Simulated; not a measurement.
## A decomposition energy, worked out: MnPt2

Theory: DFT PBE, scalar-relativistic, plane waves, PAW. Settings: cutoff 420 eV, Γ-centred meshes spaced at most about 0.3 Å⁻¹, and about 0.25 Å⁻¹ or finer for metals (2π included), Gaussian smearing. Spin is collinear.

Formation energies are uncorrected and refer to the elements' standard structures at the same level.

These are static total energies at zero pressure. Spin–orbit coupling, which can matter for Pt, is left out. Another magnetic order may lie lower.

A trial structure of MnPt2 (reached from: random cell; relaxed: space group P4mm (No. 99), a = 2.802 Å, c = 6.290 Å) has a formation energy of 0.048 eV/atom. At its composition the lowest mixture among the elements and 4 reference phases computed alike (others may be missing) consists of these:

```
        phase             source  ΔE_f (eV/atom)
MnPt (P4/mmm)  Materials Project          -0.314
MnPt3 (Pm-3m)  Materials Project          -0.340
```

**Question.** Write the balanced decomposition and find its energy per atom, per formula unit and per mole of formula units.

**Answer.** Balancing Mn and Pt gives 2 MnPt2 → MnPt + MnPt3. The left side holds 6 atoms, and the products take 2/6 (MnPt) and 4/6 (MnPt3) of them. The mixture therefore lies at 2/6 × (-0.314) + 4/6 × (-0.340) = -0.331 eV/atom. The reaction energy is -0.331 − (0.048) = -0.379 eV/atom. Times 3 atoms that is -1.137 eV per MnPt2, and times 96.485 it is -110 kJ per mole of MnPt2. Decomposition is downhill, so the trial structure is unstable against this mixture.
